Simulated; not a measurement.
Input file for the program:

Input:
```yaml
crystal:
  lattice:
    - [8.9337635937, 0.0, 0.0]
    - [-4.4668817969, 7.7368662236, 0.0]
    - [0.0, 0.0, 26.0]
  periodic: [true, true, false]
  atoms:
    - { symbol: C, position: [0.1859635467, 0.0929817734, 0.5] }
    - { symbol: C, position: [0.0929817734, 0.1859635467, 0.5] }
    - { symbol: C, position: [0.9070182266, 0.0929817734, 0.5] }
    - { symbol: C, position: [0.8140364533, 0.9070182266, 0.5] }
    - { symbol: C, position: [0.9070182266, 0.8140364533, 0.5] }
    - { symbol: C, position: [0.0929817734, 0.9070182266, 0.5] }
    - { symbol: S, position: [0.4150088452, 0.2075044226, 0.5] }
    - { symbol: S, position: [0.2075044226, 0.4150088452, 0.5] }
    - { symbol: S, position: [0.7924955774, 0.2075044226, 0.5] }
    - { symbol: S, position: [0.5849911548, 0.7924955774, 0.5] }
    - { symbol: S, position: [0.7924955774, 0.5849911548, 0.5] }
    - { symbol: S, position: [0.2075044226, 0.7924955774, 0.5] }
    - { symbol: Cu, position: [0.5, 0.0, 0.5] }
    - { symbol: Cu, position: [0.5, 0.5, 0.5] }
    - { symbol: Cu, position: [0.0, 0.5, 0.5] }
kpoints:
  mp_grid: { grid: [12, 12, 1] }
basis: { xc_grid: 2 }
hamiltonian:
  xc: pbe
  pseudopotentials: { kind: paw }
scf:
  occupations: { method: gaussian, width: 0.05 }
relax:
  f_tol: 0.005
  max_steps: 150
output:
  eigenvalues: true
  stress: true
  write_potential: true
  volumetric_format: []
```

Output (shortened):

```
WARN output.stress: scf.convergence.dr2_threshold = 2.5e-8 eV (the default of a walk held to its f_tol) is looser than the 1.5e-9 eV advised for a printed …
Pseudopotential: C, paw, valence charge 4
Pseudopotential: S, paw, valence charge 6
Pseudopotential: Cu, paw, valence charge 19
Functional definition: PBE
Crystal: 15 atoms, lattice volume = 1797.103 Å³
Basis set: ecut = 420 eV, 35061 PW (Γ), exchange–correlation on 120×120×360 points (8 copies of the dense FFT grid, shifted against one another)
Bands: 74, of which v1, the nominal top of the filled ones, is band 59 counted from 1 (58 counted from 0)
Symmetry: 24 space group operations
Space group: P6/mmm (ITA 191), of the structure as read, at distance tolerance 1.2e-4 Å
k-points: 19 of 144
SCF 1 converged in 9 iterations: F = -26792.014939 eV  dr2 = 1.62e-7
relax step   1: F+E_penalty+E_count = -26792.01493923 eV  Δ(F+E_penalty+E_count) = +0.000e0 eV  max|allowed force component| = 6.627e-1 eV/Å  Δτ_max = 0.0000 Å  (9 SCF iters, dr2 threshold 6.25e-7 eV, accepted)
Crystal: 15 atoms, lattice volume = 1797.103 Å³
SCF 2 converged in 6 iterations: F = -26792.099326 eV  dr2 = 2.62e-5
  Residual-converged pass: ⟨swp⟩=1.0  Hψ=1482  notcnv=0  max |occ|·‖R‖ = 7.0e-9 eV (tolerance 1.0e-8 eV)  dr2=2.62e-5  dr2_onsite=2.30e-7  max |Δocc| = 1.3e-10
relax step   2: F+E_penalty+E_count = -26792.09932575 eV  Δ(F+E_penalty+E_count) = -8.439e-2 eV  max|allowed force component| = 2.861e-1 eV/Å  Δτ_max = 0.0255 Å  (6 SCF iters, dr2 threshold 2.75e-5 eV, accepted)
Crystal: 15 atoms, lattice volume = 1797.103 Å³
SCF 3 converged in 6 iterations: F = -26792.110944 eV  dr2 = 3.23e-6
relax step   3: F+E_penalty+E_count = -26792.11094353 eV  Δ(F+E_penalty+E_count) = -1.162e-2 eV  max|allowed force component| = 7.208e-2 eV/Å  Δτ_max = 0.0136 Å  (6 SCF iters, dr2 threshold 5.12e-6 eV, accepted)
Crystal: 15 atoms, lattice volume = 1797.103 Å³
SCF 4 converged in 6 iterations: F = -26792.111294 eV  dr2 = 1.58e-7
relax step   4: F+E_penalty+E_count = -26792.11129362 eV  Δ(F+E_penalty+E_count) = -3.501e-4 eV  max|allowed force component| = 3.678e-3 eV/Å  Δτ_max = 0.0013 Å  (6 SCF iters, dr2 threshold 3.30e-7 eV, accepted)
Crystal: 15 atoms, lattice volume = 1797.103 Å³
SCF 5 converged in 5 iterations: F = -26792.111294 eV  dr2 = 9.26e-10
relax step   5: F+E_penalty+E_count = -26792.11129370 eV  Δ(F+E_penalty+E_count) = -8.430e-8 eV  max|allowed force component| = 3.748e-3 eV/Å  Δτ_max = 0.0000 Å  (5 SCF iters, accepted)
WARN: The output density's exchange-correlation potential varies sharply where the density is thin …
SCF converged after 5 iterations
Stability not checked: this state was not tested for a lower state beside it, because too few of the mixer's solves of this state at the end of the SCF gave a …
Free energy (F): -26792.111294 eV
Harris-Foulkes:  -26792.111294 eV  (|F-HF|=1.00e-7)
Internal energy: -26792.099215 eV  (E = F + TS)
E sigma→0 (E₀):  -26792.105254 eV
Entropy (-TS):   -0.012079 eV (-0.805 meV/atom)
Fermi energy:    -5.316256 eV
--- Per-component energies (eV) ---
  E_band       = -3076.357297
  E_kinetic    = 2068.269123
  E_local      = -124713.896433  (includes V_loc(G=0)·N_el)
  E_nonlocal   = 1514.574926
  E_hartree    = 60355.354061
  E_xc         = -1128.429917
  E_vxc        = -1213.142927  (∫ρ·V_xc dr)
  E_paw        = -9195.374419  (= ΣΔE_a)
  E_vpaw       = -1442.868268  (= ΣTr[D̂ρ^β])
  E_aug_tail   = 0.000914  (compensation charges beyond the density's cutoff)
  E_ewald      = 44307.402529
  E_smearing   = -0.012079  (= −TS)
  E_closure    = 0.000000  (closes the sum)
  Σ components = -26792.111294   (vs F -26792.111294, Δ=0.00e0)
--- Forces (eV/Å), atoms counted from 1 ---
  atom   1  C     -0.00324561    -0.00187386     0.00000000
  atom   2  C      0.00000000    -0.00374771     0.00000000
  atom   3  C      0.00324561    -0.00187386     0.00000000
  atom   4  C      0.00324561     0.00187386     0.00000000
  atom   5  C      0.00000000     0.00374771     0.00000000
  atom   6  C     -0.00324561     0.00187386     0.00000000
  atom   7  S      0.00150409     0.00086839     0.00000000
  atom   8  S      0.00000000     0.00173677     0.00000000
  atom   9  S     -0.00150409     0.00086839     0.00000000
  atom  10  S     -0.00150409    -0.00086839     0.00000000
  atom  11  S      0.00000000    -0.00173677     0.00000000
  atom  12  S      0.00150409    -0.00086839     0.00000000
  atom  13  Cu     0.00000000     0.00000000     0.00000000
  atom  14  Cu     0.00000000     0.00000000     0.00000000
  atom  15  Cu     0.00000000     0.00000000     0.00000000
  max |Σ_I F_I| component: 2.32e-17 eV/Å
--- 2D stress c σ (N/m, compression-positive) ---
       -2.119921       0.000000       0.000000
        0.000000      -2.119921       0.000000
        0.000000       0.000000       0.000000
  P = ½ c Tr σ = -2.1199 N/m
--- Band table (eV; the first three rows and the last of 19) ---
  k-point 0: bands = ["-117.5743", "-117.5742", "-117.5742", "-75.0927", "-75.0927", "-75.0927", "-75.0554", "-75.0554", "-75.0554", "-74.7214", "-74.7214", "-74.7214", "-23.1826", "-21.3933", "-21.3933", "-19.5529", "-19.5529", "-18.9960", "-18.7223", …
  k-point 1: bands = ["-117.5742", "-117.5742", "-117.5742", "-75.0927", "-75.0927", "-75.0927", "-75.0554", "-75.0554", "-75.0554", "-74.7214", "-74.7214", "-74.7214", "-23.1815", "-21.3985", "-21.3944", "-19.5579", "-19.5488", "-18.9813", "-18.7118", …
  k-point 2: bands = ["-117.5742", "-117.5742", "-117.5742", "-75.0927", "-75.0927", "-75.0927", "-75.0554", "-75.0554", "-75.0554", "-74.7214", "-74.7214", "-74.7214", "-23.1785", "-21.4128", "-21.3976", "-19.5714", "-19.5374", "-18.9396", "-18.6836", …
  k-point 18: bands = ["-117.5743", "-117.5743", "-117.5742", "-75.0927", "-75.0927", "-75.0927", "-75.0554", "-75.0554", "-75.0554", "-74.7214", "-74.7214", "-74.7214", "-23.1634", "-21.4465", "-21.4465", "-19.5539", "-19.5539", "-18.7167", "-18.5562", …
  ° read free of the cell's end (the report's vacuum.weakly_bound_levels)
  °? not known for the slab's own: over its row's bound_up_to_ev there, or no deeper under its free states than its continued_xc_part_ev in size
--- Relaxed structure (5 steps of the walk, 5 accepted, 0 SCFs on fresh bases) ---
  F+E_penalty+E_count = -26792.11129370 eV   max|allowed force component| = 3.748e-3 eV/Å
  cell:  # Å, volume = 1797.1027 Å³
    - [8.933763593729584, 2.8867617931879933e-11, 0.0]
    - [-4.466881796889791, 7.736866223559947, 0.0]
    - [0.0, 0.0, 26.0]
  atoms:
    - { symbol: C, position: [0.1836875334759959, 0.09184376673799796, 0.5] }
    - { symbol: C, position: [0.09184376673799793, 0.18368753347599587, 0.5] }
    - { symbol: C, position: [0.908156233262002, 0.09184376673799796, 0.5] }
    - { symbol: C, position: [0.8163124665240041, 0.908156233262002, 0.5] }
    - { symbol: C, position: [0.9081562332620019, 0.816312466524004, 0.5] }
    - { symbol: C, position: [0.09184376673799788, 0.9081562332620019, 0.5] }
    - { symbol: S, position: [0.40986429033548416, 0.2049321451677421, 0.5] }
    - { symbol: S, position: [0.20493214516774205, 0.40986429033548416, 0.5] }
    - { symbol: S, position: [0.795067854832258, 0.20493214516774208, 0.5] }
    - { symbol: S, position: [0.5901357096645157, 0.7950678548322578, 0.5] }
    - { symbol: S, position: [0.7950678548322578, 0.5901357096645158, 0.5] }
    - { symbol: S, position: [0.2049321451677421, 0.795067854832258, 0.5] }
    - { symbol: Cu, position: [0.5, 0.0, 0.5] }
    - { symbol: Cu, position: [0.5, 0.5, 0.5] }
    - { symbol: Cu, position: [0.0, 0.5, 0.5] }
```

Cost: around 20 core-minutes (rough) on shared cores.

This run is a variant of the relaxed cell: strain +2 % along x, +2 % along y, atoms relaxed.

The layer was typed in or built on a layer type; whether it exists free-standing was not checked. It is flat by the symmetry kept. The strained cell keeps its size and symmetry.

Potentials: the later of the program's two PAW sets.

The program is a plane-wave DFT code.
